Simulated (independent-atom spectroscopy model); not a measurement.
Calculated: angle-resolved photoelectron peak ratio of a uniform film on a substrate, with effective attenuation lengths from TPP-2M inelastic mean free paths (nominal band gaps) corrected for elastic scattering by the single-scattering albedo, Dirac-Hartree-Slater cross sections, magic-angle geometry in the dipole approximation. Angles are from the surface normal. Film MoSe₂ (6.34 g/cm³) on SiC (3.21 g/cm³), photon energy 5414.7 eV, peaks Mo 2p3/2 (film) and Si 1s (substrate).

Attenuation lengths: 3.97 nm for the film peak in the film, 4.79 nm for the substrate peak in the film and 5.94 nm in the substrate.

Task: The model is R = R∞·[1 − exp(−d/(L_f cos θ))]/exp(−d/(L_s cos θ)), with L_f and L_s the lengths of the film and substrate peaks in the film, and R∞ = 0.6808 the ratio of the two bulk signals. How thick is the film?

```
emission angle (°)  film/substrate ratio
                 0                 0.177
                10                 0.180
                20                 0.189
                30                 0.207
                40                 0.237
                45                 0.259
                50                 0.288
                55                 0.328
```

Result: d = 0.95 nm. At normal emission 1 − exp(−d/L_f) = 0.213 and exp(−d/L_s) = 0.820, which gives R ≈ 0.177.
